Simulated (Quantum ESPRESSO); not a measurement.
```
CELL_PARAMETERS angstrom
      0.00000     3.98305     3.98305
      3.98305     0.00000     3.98305
      3.98305     3.98305     0.00000
ATOMIC_POSITIONS crystal
  Na 0.50000 0.50000 0.50000
  As 0.00000 0.00000 0.00000
  F  0.78163 0.78163 0.21837
  F  0.21837 0.21837 0.78163
  F  0.21837 0.78163 0.78163
  F  0.78163 0.21837 0.21837
  F  0.78163 0.21837 0.78163
  F  0.21837 0.78163 0.21837
```
The cell comes from the Materials Project (a computed structure). It is NaAsF6 in Fm-3m; whether this form has been observed was not checked. Stability against distortions was not tested. Forces on the atoms reach 0.46 eV/Å at this level.

A lattice sum over point charges, one formal value an element (Na +1, As +5, F -1), with no Sternheimer factor, costs far less than a self-consistent run. Taken along the main axis of each site's self-consistent tensor, it gives:

```json
[
 {"site": "F (atoms 3, 4, 5, 6, 7, 8)", "V along that axis, point charges (a.u.)": "0.272"}
]
```

Task: How do the values of PBE PAW (JTH datasets; density from pw.x of a modified build of Quantum ESPRESSO, gradients reconstructed from it by a script) compare?

Result: 
| site | Vzz, PAW (a.u.) | PAW over point charges |
|---|---|---|
| F | 2.097 | 7.7 |
  Cores are frozen. Against all-electron runs on small test molecules, this scheme's |Vzz| missed by −6 to +4 % (−29 % in KF) on F.
